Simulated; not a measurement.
BaGaSiH:
```yaml
crystal:
  lattice:
    - [4.21031, 0.00000, 0.00000]
    - [-2.10515, 3.64623, 0.00000]
    - [0.00000, 0.00000, 5.03273]
  atoms:
    - { symbol: Ba, position: [0.00000, 0.00000, 0.99879] }
    - { symbol: Ga, position: [0.66667, 0.33333, 0.53741] }
    - { symbol: Si, position: [0.33333, 0.66667, 0.45700] }
    - { symbol: H, position: [0.66667, 0.33333, 0.88050] }
```

Tensor components refer to the Cartesian frame of this cell.

Q: Give the proper piezoelectric stress tensor with relaxed ions from the unnamed program at the LDA level (PAW).

A: In C/m², rows x, y, z, Voigt columns; mesh uncertainty up to 0.03.
```
 0.00   0.00   0.00   0.00  -0.24   0.17
 0.17  -0.17   0.00  -0.24   0.00   0.00
 0.48   0.48   0.15   0.00   0.00   0.00
```

The elastic tensor of the same run (GPa):

```json
[
 {"": "1", "1": "144", "2": "27.9", "3": "31.4", "4": "-20.3", "5": "0.0", "6": "0.0"},
 {"": "2", "1": "27.9", "2": "144", "3": "31.4", "4": "20.3", "5": "0.0", "6": "0.0"},
 {"": "3", "1": "31.4", "2": "31.4", "3": "70.2", "4": "0.0", "5": "0.0", "6": "0.0"},
 {"": "4", "1": "-20.3", "2": "20.3", "3": "0.0", "4": "49.0", "5": "0.0", "6": "0.0"},
 {"": "5", "1": "0.0", "2": "0.0", "3": "0.0", "4": "0.0", "5": "49.0", "6": "-20.3"},
 {"": "6", "1": "0.0", "2": "0.0", "3": "0.0", "4": "0.0", "5": "-20.3", "6": "57.9"}
]
```

Q: Convert to strain constants d = e·S.

A: In pC/N:
```
 0.0   0.0   0.0   0.0  -4.3   1.5
 0.7  -0.7   0.0  -4.3   0.0   0.0
 2.9   2.9  -0.5   0.0   0.0   0.0
```

Space group P3m1. The first step of the workflow began from a Materials Project structure, measured or hypothetical; the Crystallography Open Database files this formula in space group No. 156, but the cells were not matched. Whether it is the stable phase at ambient conditions was not checked. The LDA relaxation kept the symmetry of its start; phonons on a q-mesh show no instability. Spin–orbit coupling is left out wherever it is not named.

Potentials: the later of the program's two PAW sets.
